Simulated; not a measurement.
Relaxed-ion elastic tensor of ZrO2 in space group Pca2_1 (No. 29; Zr on 4a, O on 4a, O on 4a) in GPa (Voigt order), plane-wave PAW r²SCAN; density 5.99 g/cm³, 11.39 Å³ per atom.

```
 354   135   102   0.0   0.0   0.0
 135   387   126   0.0   0.0   0.0
 102   126   380   0.0   0.0   0.0
 0.0   0.0   0.0  85.9   0.0   0.0
 0.0   0.0   0.0   0.0  83.7   0.0
 0.0   0.0   0.0   0.0   0.0   121
```

Is the crystal mechanically stable?

Yes: the smallest eigenvalue of C is 83.7 GPa.

Work out the Voigt, Reuss and Hill averages.

K_V = 205, K_R = 205, K_H = 205; G_V = 109, G_R = 105, G_H = 107 GPa.

Give Young's modulus, Poisson's ratio, Pugh's ratio and the universal anisotropy index.

E = 9KG/(3K + G) = 273 GPa; ν = 0.28; K/G = 1.92 (ductile by the Pugh limit of 1.75); A_U = 5G_V/G_R + K_V/K_R − 6 = 0.20.

Estimate the sound speeds and the Debye temperature.

v_l = √((K + 4G/3)/ρ) = 7620 m/s, v_t = √(G/ρ) = 4220 m/s, mean 4700 m/s; Θ = (h/k)(3n/4πV)^(1/3) v_m = 622 K.

Solve the Christoffel equation for the three sound speeds along x, y, z.

Eigenvalues of C_ijkl n_j n_l equal ρv² (piezoelectric stiffening left out). In km/s, slowest first: x 3.74, 4.50, 7.69; y 3.79, 4.50, 8.04; z 3.74, 3.79, 7.97.

How much does each axis shrink under pressure?

Linear compressibilities β_i = Σ_j S_ij (j = 1 to 3): x 1.8, y 1.4, z 1.7 per TPa.

The r²SCAN relaxation kept the symmetry of its start. No spin polarisation was allowed.

Potentials: the earlier of the program's two PAW sets. The files were generated under PBE; for other functionals the program regenerates the frozen cores, and for LDA and PBEsol the local potential too.
